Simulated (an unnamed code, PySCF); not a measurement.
Find candidates with mean static polarisability 40 to 55 bohr³ (PBE/def2-TZVPD, PySCF); vertical ionisation energy (to the doublet) 9.4 to 12 eV (CCSD(T)/CBS(def2-TZVPPD,def2-QZVPPD), the unnamed code); dipole moment 2.7 to 4.1 D (r2SCAN/def2-TZVPD, PySCF).

Several could match; the two computed here: 

```csv
substance,mean static polarisability,vertical ionisation energy (to the doublet),dipole moment,conditions
AuCl (SMILES [Cl][Au]),47.1 bohr³,10.60 eV,3.60 D,"gas phase, geometry B3LYP-D3(BJ)/def2-TZVPD; geometry B3LYP-D3(BJ)/def2-TZVP (unnamed code). Frozen core, no spin-orbit coupling"
FIn (SMILES [F][In]),41.7 bohr³,9.78 eV,3.12 D,"gas phase, geometry B3LYP-D3(BJ)/def2-TZVP; geometry B3LYP-D3(BJ)/def2-TZVP (unnamed code). Frozen core, no spin-orbit coupling; gas phase, geometry r2SCAN-D4/def2-TZVP"
```

Stability and synthesis are not judged here.
